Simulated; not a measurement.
PbS:
```yaml
crystal:
  lattice:
    - [0.00000, 3.27158, 3.27158]
    - [3.27158, 0.00000, 3.27158]
    - [3.27158, 3.27158, 0.00000]
  atoms:
    - { symbol: S, position: [0.25000, 0.25000, 0.25000] }
    - { symbol: Pb, position: [0.00000, 0.00000, 0.00000] }
```

Relaxed with PBEsol. Special points in fractions of this cell's reciprocal vectors: Γ (0.000, 0.000, 0.000); X (0.500, 0.000, 0.500); U (0.625, 0.250, 0.625); K (0.375, 0.375, 0.750); L (0.500, 0.500, 0.500); W (0.500, 0.250, 0.750).

Q: List the band energies nearest the valence-band maximum at these points for plane-wave PAW PBEsol.

A: In eV from the valence-band maximum; about four levels below and three above (degenerate sets whole), none deeper than 8.9 eV; points with the same levels are listed once.

```tsv
k	below	above
Γ	-5.92 -1.83 -1.83 -1.83	2.41 2.41 2.41
X	-8.25 -3.09 -3.09 -0.52	0.63 5.15 5.15
U	-8.20 -3.56 -2.88 -0.38	1.74 4.19 4.46
L	-7.84 -2.36 -2.36 -2.03	3.13 3.13 3.58
W	-8.23 -3.37 -3.33 0.00	2.56 2.63 4.99
```

Space group F-43m (zinc blende). The start of the workflow was typed in or built on a structure type; neither database checked (COD, Materials Project) lists it. It is not the phase usual at ambient conditions (space group No. 225). The cell was relaxed with PBEsol under the symmetry of its start. At this level the phase is mechanically unstable. Scalar-relativistic: spin–orbit coupling is off unless named, which matters more the heavier the elements.

Potentials: the earlier of the program's two PAW sets. The files were generated under PBE; for other functionals the program regenerates the frozen cores, and for LDA and PBEsol the local potential too.
